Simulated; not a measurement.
NaCuO$_{2}$:
```xyz
4
Lattice="3.3323 1.3857 0.0000 -3.3323 1.3857 0.0000 -3.0881 0.0000 5.2860" Properties=species:S:1:pos:R:3 pbc="T T T"
Na    -1.5441     0.0000     2.6430
O     -2.9087     1.3857     4.0715
O     -0.1794     1.3857     1.2144
Cu     0.0000     0.0000     0.0000
```

Relaxed with PBE. Special points in fractions of this cell's reciprocal vectors: Γ (0.000, 0.000, 0.000); C (0.308, 0.308, 0.000); C2 (-0.308, 0.692, 0.000); Y2 (-0.500, 0.500, 0.000); M2 (-0.500, 0.500, 0.500); D (-0.276, 0.724, 0.500); D2 (0.276, 0.276, 0.500); A (0.000, 0.000, 0.500); L2 (0.000, 0.500, 0.500); V2 (0.000, 0.500, 0.000).

### Question
List the band energies nearest the valence-band maximum at these points for PBE in a plane-wave PAW code.

### Answer
In eV from the valence-band maximum; about four levels below and three above (degenerate sets whole), none deeper than 8.9 eV; … stands for higher levels left out; points with the same levels are listed once.

| k | below | above |
|---|---|---|
| Γ | -1.84 -1.84 -1.41 -0.92 -0.05 | 1.84 3.79 … |
| C | -1.90 -1.51 -1.00 -0.50 | 0.96 7.10 … |
| Y2 | -1.77 -1.56 -1.10 -0.39 | 1.89 6.38 … |
| M2 | -1.50 -1.16 -1.03 -0.35 | 1.82 6.38 … |
| D | -2.27 -1.59 -1.01 -0.30 | 1.30 7.30 … |
| A | -1.82 -1.58 -1.49 0.00 | 1.93 5.19 … |
| L2 | -2.39 -1.56 -1.14 -0.05 | 1.22 6.97 … |
| V2 | -2.39 -1.58 -1.12 -0.05 | 1.26 6.78 … |

Space group C2/m. The workflow started from an entry of the Crystallography Open Database (COD). Its standing as an ambient phase is unchecked. The cell was relaxed with PBE under the symmetry of its start; its stability against distortions is not shown here. No spin polarisation was allowed. No Hubbard U is applied.

Potentials: the later of the program's two PAW sets.
